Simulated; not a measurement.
According to DFT-PBEsol with PAW potentials, Y in the diamond structure (Fd-3m) relaxes to a = 6.831 Å. Y has 4 nearest neighbours from 2.96 Å (tetrahedral).

Electronic character: metallic (no gap). Gap from PBEsol with spin–orbit coupling: none (metallic).

The relaxed-ion elastic constants in GPa are C11 = -19.0, C12 = 29.6, C44 = -131. The highest mode at Γ lies at 85 cm⁻¹.

The start of the workflow was typed in or built on a structure type; neither database checked (COD, Materials Project) lists it. It is not the phase usual at ambient conditions (space group No. 194). Symmetry was held in the PBEsol relaxation. At this level the phase is mechanically unstable. The run is not spin-polarised. The volume moved by -24 % from the start of the relaxation. As this level gives no gap, shear constants depend on the k-mesh and smearing (Fermi–Dirac, 0.1 eV here). As this level gives no gap, phonon frequencies hold no LO–TO term and depend on the k-mesh and smearing (Fermi–Dirac, 0.1 eV here). Scalar-relativistic: spin–orbit coupling is off unless named, which matters more the heavier the elements.

Potentials: the earlier of the program's two PAW sets. The files were generated under PBE; for other functionals the program regenerates the frozen cores, and for LDA and PBEsol the local potential too.
